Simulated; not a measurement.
# C: computed property card

C:
```xyz
3
Lattice="2.5924 0.0000 0.0000 -1.2962 2.2450 0.0000 0.0000 0.0000 2.7830" Properties=species:S:1:pos:R:3 pbc="T T T"
C      1.2962     0.0000     0.0000
C     -0.6481     1.1225     1.8553
C      0.6481     1.1225     0.9277
```

Space group P6_222 (No. 180); conventional cell a = b = 2.592 Å, c = 2.783 Å, α = β = 90.00°, γ = 120.00°.

Method: the unnamed program at the PBEsol level (PAW). Structure relaxed to zero pressure with the same functional. Other levels are named where they apply.

**Cell and energy**

- Volume per atom = 5.40 Å³
- Density = 3.69 g/cm³

**Electronic structure**

- Band gap = 1.77 eV (indirect)
- Valence-band maximum = at A
- Conduction-band minimum = at M (3 equivalent valleys)
- Smallest direct gap on the standard path = 4.52 eV
- Electron effective mass = 0.24, 0.35, 0.41 mₑ (principal values)
- Hole effective mass = 0.50 mₑ (isotropic)
- HSE06 gap on the PBEsol cell = 2.89 eV

**Mechanics**

- Bulk modulus (Birch–Murnaghan fit) = 447 GPa
- Pressure derivative B′ = 3.8
- Elastic constants (relaxed ions, GPa) = C11 = 1200, C12 = 87.7, C13 = 71.0, C33 = 1170, C44 = 554
- Mechanical stability = stable (all eigenvalues of C positive)
- Hill bulk and shear moduli = 448 and 556 GPa
- Young's modulus = 1180 GPa
- Poisson's ratio = 0.06
- Debye temperature from the elastic constants = 2270 K
- Piezoelectric stress constants (proper, relaxed ions, C/m²) = e14 = 0.12, e25 = -0.12

**Dielectric response**

Electronic dielectric constant ε∞ (DFPT): 8.26 (xx = yy), 8.73 (zz)

**Phonons**

- Highest zone-centre frequency: 1131 cm⁻¹
- Zone-centre stability: no imaginary mode at Γ
- Dynamical stability on the path: stable (no imaginary branch)
- Zero-point energy: 162.6 meV/atom
- Vibrational entropy at 300 K: 2.8 J/(K·mol of atoms)

The start of the workflow was typed in or built on a structure type; neither database checked (COD, Materials Project) lists it. It is not the phase usual at ambient conditions (space group No. 194, 227). The PBEsol relaxation kept the symmetry of its start.

Potentials: the earlier of the program's two PAW sets. The files were generated under PBE; for other functionals the program regenerates the frozen cores, and for LDA and PBEsol the local potential too.
